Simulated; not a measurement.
**Si vacancy in LaSi, calculated**

Level of theory: PBE, no spin polarisation, scalar-relativistic; plane waves to 420 eV (PAW set soft_2), k-mesh 3×3×3.

The relaxed host crystal (no gap at this level of theory):

```
La Si
1.0
     8.45501    0.00000    0.00000
     0.00000    4.01021    0.00000
     0.00000    0.00000    6.05906
La Si
4 4
Direct
  0.82016 0.25000 0.11366
  0.32016 0.25000 0.38634
  0.17984 0.75000 0.88634
  0.67984 0.75000 0.61366
  0.96669 0.25000 0.61661
  0.46669 0.25000 0.88339
  0.03331 0.75000 0.38339
  0.53331 0.75000 0.11661
```

Supercell of 32 atoms, rows of the matrix [[0,2,1],[0,-2,1],[1,0,-1]] times the cell vectors; Si vacancy at (0.967, 0.250, 0.617) in fractions of the cell above. Atoms are relaxed at the host's cell.

Distances from the empty Si site (Å), by shell of the perfect crystal:

```csv
shell,perfect crystal,"relaxed, charge 0"
2 Si,2.52,2.61
4 La,3.15,3.12
3 La,3.28 (3.26 to 3.30),3.28 (3.21 to 3.35)
2 Si,4.01,4.07
```

```
charge  gap of the cell on the mesh (eV)
     0                              0.00
```

Formation energy of the neutral defect: 2.11 eV, taking atoms from and to the elements' standard states (no corrections for gases), so it belongs to those chemical potentials alone.

Caveats: small supercell, so energies and levels can be off by tenths of an eV; the atoms kept the symmetry of the start, so a distorted state could lie lower; the structure is a trial one, which the measured volume doesn't suit well.

Wall time of the runs, where recorded: PBE single point (32 atoms), 17 s; PBE cell relaxation (2 runs, 8 atoms), 28 to 60 s each; PBE relaxation (31 atoms), 3 min. They ran on 8 threads of Arm Neoverse V1. Launch command: `dft run input.yaml --threads 8 --pin off --max-ram 14336MiB --backend cpu --events-out ev --progress --plain --runs-dir out`. Each time covers all that its run computed. The machines were shared with other jobs. The program was a development build.
